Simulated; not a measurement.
## Cd₃Pt: what symmetry allows forces and stress to be

```yaml
crystal:
  lattice:
    - [-2.14823, 2.14823, 4.20688]
    - [2.14823, -2.14823, 4.20688]
    - [2.14823, 2.14823, -4.20688]
  atoms:
    - { symbol: Cd, position: [0.75066, 0.25066, 0.50000] }
    - { symbol: Cd, position: [0.25066, 0.75066, 0.50000] }
    - { symbol: Cd, position: [0.48955, 0.48955, 0.00000] }
    - { symbol: Pt, position: [0.00912, 0.00912, 0.00000] }
```

Level of theory: DFT PBE, scalar-relativistic, plane waves, PAW.

Settings: cutoff 420 eV, Γ-centred mesh 12×12×12 on the computed 4-atom cell, Gaussian smearing of 0.10 eV; no spin polarisation.

This distorted cell has space group I4mm, with 8 operations.

Task: Without a calculation: in which directions can each atom feel a force?

Result: A force must be left unchanged by every operation that keeps its atom in place, so it lies in the space that those operations leave fixed. Atoms that the group maps onto each other feel forces of one size.
```tsv
atom	site symmetry	operations at the site	equivalent to atom	allowed force (Cartesian)
Cd1	2mm.	4	1	along (0.00, 0.00, 1.00)
Cd2	2mm.	4	1	along (0.00, 0.00, 1.00)
Cd3	4mm	8	3	along (0.00, 0.00, 1.00)
Pt4	4mm	8	4	along (0.00, 0.00, 1.00)
```

That leaves 3 independent force components of 12, tied by 1 condition that the forces sum to zero, so 2 remain. A relaxation in this cell that keeps the symmetry moves the atoms in these directions alone.

Task: And the stress tensor?

Result: It must be invariant under the point group, which leaves 2 independent components: yz, xz, xy vanish; xx = yy.

Task: Do the computed values obey this?

Result: Yes. Forces (eV/Å):
```
Cd1  0.000  0.000 -0.128
Cd2  0.000  0.000 -0.128
Cd3  0.000  0.000  0.390
Pt4  0.000  0.000 -0.135
```

Stress (GPa, compression positive, xx yy zz yz xz xy): -1.79 -1.79 -0.06 0.00 0.00 0.00. The program imposes the same operations on density, forces and stress, so this confirms the analysis and is no independent test of the calculation.

Spin–orbit coupling is left out, which can shift energies with elements as heavy as these.

Run time: the PBE single point behind this (4 atoms in its input) took 20 s of wall time on one thread (processor not recorded). Command: `dft run input.yaml --threads 1 --pin off --max-ram 1331MiB --backend cpu --events-out ev --progress --plain --runs-dir out`. The program was a development build.
